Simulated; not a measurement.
The relaxed structure here is a generated cell of VO2: the first start was made by a random draw of sites in a space group, and the end was not matched to a known phase here, so it may be hypothetical. Known forms of VO2 include space group No. 136.

A relaxed structure of VO2. All values below come from PBE (plane waves to 420 eV, PAW, scalar-relativistic).

```xyz
9
Lattice="4.6407 0.0000 0.0000 0.0000 4.6407 0.0000 0.0000 0.0000 4.6407" Properties=species:S:1:pos:R:3 pbc="T T T"
O      0.0000     0.0000     0.0000
O      1.2208     1.2208     1.2208
O      3.4199     3.4199     1.2208
O      3.4199     1.2208     3.4199
O      1.2208     3.4199     3.4199
O      2.3203     2.3203     2.3203
V      2.3203     0.0000     0.0000
V      0.0000     2.3203     0.0000
V      0.0000     0.0000     2.3203
```

Q: Determine the symmetry and give the standard cell with its independent sites.

A: Space group P-43m (No. 215); a = 4.641 Å, b = 4.641 Å, c = 4.641 Å, α = 90.00°, β = 90.00°, γ = 90.00°

```tsv
atom	site	symmetry	x	y	z
O	1a	-43m	0.0000	0.0000	0.0000
O	4e	.3m	0.2631	0.2631	0.2631
O	1b	-43m	0.5000	0.5000	0.5000
V	3d	-42.m	0.0000	0.0000	0.5000
```

Q: Give the shortest distances between elements (the closest pairs, up to four, under 3.6 Å).

A: O–O 1.90 Å; O–V 2.05 Å; V–V 3.28 Å.

| Item | Result |
|---|---|
| Volume per atom | 11.10 Å³ |
| Band gap | zero (metallic) |
| Density of states at the Fermi level | about 0.99 states/eV/atom (0.05 eV Fermi–Dirac broadening, 10×10×10 k-mesh) |
| Magnetic moment | net 0.86 μB/atom, ferromagnetic |

Spin state reached: ferromagnetic (net 0.86 μB/atom), from parallel starting moments; other spin orders were not run from this start. The d or f electrons are treated with no Hubbard U.

The run could not lose the symmetry of its start, so the end can be a saddle point.
